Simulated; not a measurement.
LaC (rock salt, Fm-3m) at seven volumes, the unnamed program at the PBEsol level (PAW), scaled uniformly. One row is withheld.

```tsv
V (Å³/atom)	P (GPa)
17.415	9.91
17.989	6.08
18.563	?
19.137	0.00
19.711	-2.48
20.285	-4.56
20.860	-6.32
```

Question: Fit the shown pressures and predict the withheld one.

Answer: P = (3/2)B₀(x^(7/2) − x^(5/2))[1 + (3/4)(B′ − 4)(x − 1)] with x = (V₀/V)^(2/3). Least squares on the six rows gives V₀ = 19.131 Å³/atom, B₀ = 87.2 GPa, B′ = 4.04. At V = 18.563, x = 1.0203 and P = 2.79 GPa. The run itself gave 2.90 GPa.

The start of the workflow was typed in or built on a structure type; neither database checked (COD, Materials Project) lists it. Whether it is the stable phase at ambient conditions was not checked. Symmetry was held in the PBEsol relaxation. At this level the phase is dynamically unstable (imaginary phonons). Its formation energy is positive at this level, so the cell may be metastable or incomplete. Scalar-relativistic: spin–orbit coupling is off unless named, which matters more the heavier the elements.

Potentials: the earlier of the program's two PAW sets. The files were generated under PBE; for other functionals the program regenerates the frozen cores, and for LDA and PBEsol the local potential too.
